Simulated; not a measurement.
CuW, Pmmm layer, relaxed and computed with two functionals (plane waves, PAW).

| functional | a (Å) |
|---|---|
| PBE | 2.424 |
| r²SCAN+D4 | (withheld) |

Task: What belongs in the gaps?

Result: 
- r²SCAN+D4, a (Å): 2.394

All cells were relaxed under the symmetry of their starts (and spin orders); stability against distortions was not tested throughout. Rows with no word on spin ran without spin polarisation. Spin–orbit coupling is left out wherever it is not named. Constructed layers (a layer type filled with these elements): CuW, Pmmm layer; CuW, Pmmm layer.

Potentials: the later of the program's two PAW sets.

The program is a plane-wave DFT code.
